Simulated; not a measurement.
**CoH2Pd: settings compared**

The input file (plane waves):

```yaml
crystal:
  lattice:
    - [1.400353, 2.425481, 0.0]
    - [-1.400353, 2.425481, 0.0]
    - [0.0, -1.616987, 5.867209]
  atoms:
    - { symbol: Pd, position: [0.0, 0.0, 0.0] }
    - { symbol: Co, position: [0.5, 0.5, 0.5] }
    - { symbol: H, position: [0.11215, 0.11215, 0.33645] }
    - { symbol: H, position: [0.88785, 0.88785, 0.66355] }
  symmetry: { tolerance: 0.0003 }
kpoints:
  mp_grid: { grid: [7, 7, 7], shift: [0, 0, 0] }
magnetization:
  spin_polarized: false
scf:
  occupations: { method: fermi_dirac, width: 0.0176 }
hamiltonian:
  pseudopotentials: { kind: paw }
  xc: pbe
basis:
  ecutwfc: 420
output:
  forces: true
  stress: true
  eigenvalues: true
  write_density: true
  write_potential: true
  elf: true
  volumetric_format: npy
relax:
  max_steps: 40
  cell: {}
```

Run with:

```bash
dft run input.yaml --threads 1 --pin off --max-ram 2560MiB --backend cpu --events-out ev --progress --plain --runs-dir out
```

Origin of the cell: a known structure type with other elements, at an estimated volume, so it need not be a known compound.

Output of this run (shortened):

```
SCF iter   1: F=—  HF=-12129.729816 eV  Δρ=2.92e-2  dr2=1.97e-1
SCF iter   2: F=—  HF=-12129.701725 eV  Δρ=1.46e-2  dr2=1.47e-1  defer=3
SCF iter   3: F=—  HF=-12129.698075 eV  Δρ=6.44e-3  dr2=3.46e-2  defer=3
SCF iter   4: F=—  HF=-12129.696523 eV  Δρ=2.37e-3  dr2=9.16e-4  defer=6
SCF iter   5: F=—  HF=-12129.696567 eV  Δρ=2.87e-3  dr2=6.30e-3  defer=6
SCF iter   6: F=—  HF=-12129.696440 eV  Δρ=5.97e-4  dr2=3.31e-4  defer=6
SCF iter   7: F=—  HF=-12129.696428 eV  Δρ=4.00e-4  dr2=1.05e-4  defer=6
SCF iter   8: F=—  HF=-12129.696425 eV  Δρ=6.68e-5  dr2=1.32e-6  defer=6
SCF iter   9: F=—  HF=-12129.696394 eV  Δρ=3.93e-5  dr2=8.06e-7  defer=6
SCF iter  10: F=-12129.696393 eV  HF=-12129.696394 eV  Δρ=9.25e-6  dr2=3.67e-8
relax step   1: F+E_penalty+E_count = -12129.696393 eV  Δ(F+E_penalty+E_count) = +0.000e0 eV  max|allowed force component| = 2.731e-1 eV/Å  Δτ_max = 0.0000 Å  P = -20.495 GPa  Ω = 39.856 Å³ […]
relax step   2: F+E_penalty+E_count = -12130.163951 eV  Δ(F+E_penalty+E_count) = -4.676e-1 eV  max|allowed force component| = 2.166e-1 eV/Å  Δτ_max = 0.0060 Å  P = -10.922 GPa  Ω = 35.447 Å³ […]
relax step   3: F+E_penalty+E_count = -12130.313865 eV  Δ(F+E_penalty+E_count) = -1.499e-1 eV  max|allowed force component| = 1.453e-1 eV/Å  Δτ_max = 0.0303 Å  P = +0.363 GPa  Ω = 32.536 Å³ […]
relax step   4: F+E_penalty+E_count = -12130.350911 eV  Δ(F+E_penalty+E_count) = -3.705e-2 eV  max|allowed force component| = 7.082e-2 eV/Å  Δτ_max = 0.0491 Å  P = +1.829 GPa  Ω = 32.107 Å³ […]
relax step   5: F+E_penalty+E_count = -12130.380329 eV  Δ(F+E_penalty+E_count) = -2.942e-2 eV  max|allowed force component| = 2.634e-2 eV/Å  Δτ_max = 0.0712 Å  P = +0.674 GPa  Ω = 32.147 Å³ […]
relax step   6: F+E_penalty+E_count = -12130.381635 eV  Δ(F+E_penalty+E_count) = -1.307e-3 eV  max|allowed force component| = 1.743e-2 eV/Å  Δτ_max = 0.0252 Å  P = +0.032 GPa  Ω = 32.224 Å³ […]
relax step   7: F+E_penalty+E_count = -12130.381719 eV  Δ(F+E_penalty+E_count) = -8.391e-5 eV  max|allowed force component| = 2.969e-3 eV/Å  Δτ_max = 0.0060 Å  P = +0.033 GPa  Ω = 32.233 Å³ […]
relax step   8: F+E_penalty+E_count = -12130.381715 eV  Δ(F+E_penalty+E_count) = +4.065e-6 eV  max|allowed force component| = 4.950e-4 eV/Å  Δτ_max = 0.0004 Å  P = +0.004 GPa  Ω = 32.238 Å³ […]
relax step   9: F+E_penalty+E_count = -12130.375372 eV  Δ(F+E_penalty+E_count) = +6.343e-3 eV  max|allowed force component| = 1.667e-5 eV/Å  Δτ_max = 0.0000 Å  P = -0.048 GPa  Ω = 32.238 Å³  stress off target by 1.14e-1 GPa […]
relax step  10: F+E_penalty+E_count = -12130.375397 eV  Δ(F+E_penalty+E_count) = -2.534e-5 eV  max|allowed force component| = 2.011e-4 eV/Å  Δτ_max = 0.0010 Å  P = +0.002 GPa  Ω = 32.227 Å³ […]
relax step  11: F+E_penalty+E_count = -12130.375375 eV  Δ(F+E_penalty+E_count) = +2.248e-5 eV  max|allowed force component| = 2.070e-4 eV/Å  Δτ_max = 0.0000 Å  P = +0.002 GPa  Ω = 32.227 Å³  stress off target by 4.14e-3 GPa […]
SCF 11 converged in 6 iterations: F = -12130.375375 eV  dr2 = 3.73e-11
basis re-selected at this cell: Δ(F+E_penalty+E_count) = +2.248e-5 eV, ΔP = +0.000 GPa vs the last step (what re-selecting the basis moved, of the pressure what is left beyond the Pulay corre […]
SCF converged after 6 iterations
Free energy (F): -12130.375375 eV
Harris-Foulkes:  -12130.375375 eV  (|F-HF|=2.91e-11)
Internal energy: -12130.368969 eV  (E = F + TS)
E sigma→0 (E₀):  -12130.372172 eV
Entropy (-TS):   -0.006406 eV (-1.601 meV/atom)
Fermi energy:    15.713423 eV
--- Per-component energies (eV) ---
  E_band       = -480.455289
  E_kinetic    = 995.045088
  E_local      = -5171.333268  (includes V_loc(G=0)·N_el)
  E_nonlocal   = 680.742295
  E_hartree    = 2139.874198
  E_xc         = -345.352467
  E_vxc        = -439.786340  (∫ρ·V_xc dr)
  E_paw        = -5269.769360  (= ΣΔE_a)
  E_vpaw       = -824.869478  (= ΣTr[D̂ρ^β])
  E_aug_tail   = -0.002033  (compensation charges beyond the density's cutoff)
  E_ewald      = -5159.573423
  E_smearing   = -0.006406  (= −TS)
  Σ components = -12130.375375   (vs F -12130.375375, Δ=0.00e0)
--- Forces (eV/Å), atoms counted from 1 ---
  atom   1  Pd    -0.000000     0.000000     0.000000
  atom   2  Co    -0.000000    -0.000000     0.000000
  atom   3  H     -0.000000     0.000000     0.000207
  atom   4  H     -0.000000    -0.000000    -0.000207
  max |Σ_I F_I| component: 5.78e-19 eV/Å
--- Stress (GPa, compression-positive) ---
        0.004141      -0.000000       0.000000
       -0.000000       0.004141      -0.000000
        0.000000      -0.000000      -0.002133
  P = ⅓ Tr σ = 0.0020 GPa (0.020 kbar)
--- Relaxed structure (9 steps of the walk, 9 accepted, 2 SCFs on fresh bases) ---
  F+E_penalty+E_count = -12130.375375 eV   max|allowed force component| = 2.070e-4 eV/Å   (the final SCF, on the basis selected at the relaxed cell)
  cell:  # Å, volume = 32.2268 Å³
    - [1.382129, 2.393918, -6.800e-8]
    - [-1.382129, 2.393918, -6.800e-8]
    - [0.0, -1.595945, 4.870010]
  atoms:
    - { symbol: Pd, position: [0.0, 0.0, 0.0] }
    - { symbol: Co, position: [0.500000, 0.500000, 0.5] }
    - { symbol: H, position: [0.122186, 0.122186, 0.366558] }
    - { symbol: H, position: [0.877814, 0.877814, 0.633442] }
```

The same input was run again with these changes:

1. `basis.ecutwfc` 420 → "700 eV"; `scf.eigensolver.kind` default → davidson; `basis.precision` default → f64
2. `relax.f_tol` default → 0.05; `relax.max_displacement` default → 0.05
3. `scf.n_extra_bands` default → 8; `hamiltonian.xc` pbe → rpbe; `scf.initial_density.chi_scale` default → 0.0
4. `basis.ecutrho_ratio` default → 2; `scf.max_iter` default → 50

| run | end | SCF iterations | volume (Å³/atom) | max force component (eV/Å) | moment (μB) | ΔE(σ→0) (meV/atom) |
| --- | --- | --- | --- | --- | --- | --- |
| base | converged | 100 | 8.06 | 0.000 | – | 0 |
| 1 | converged | 90 | 8.06 | 0.000 | – | -3.14 |
| 2 | converged | 102 | 8.06 | 0.001 | – | 0.00 |
| 3 | converged | 103 | 8.26 | 0.000 | – | – |
| 4 | converged | 99 | 8.08 | 0.005 | – | -3.28 |

Energies are compared only where functional, datasets, charge and starting cell are the same.

Not properties of the system: run 4 (a density cutoff below four times the waves').

Caveats of the base run: no spin polarisation, so a magnetic state may lie lower; the k mesh is coarse if the cell is a metal; the relaxation held the start's symmetry, so the end may be a saddle point.

Run 3: forces of this functional can be a tenth off on datasets made under PBE.
Run 4: the cutoff lies below the datasets' advice.

The base run ran for 32 s on 1 thread of Arm Neoverse V2, with other jobs on the host, peak memory 0.35 GiB, from the program's own first density.
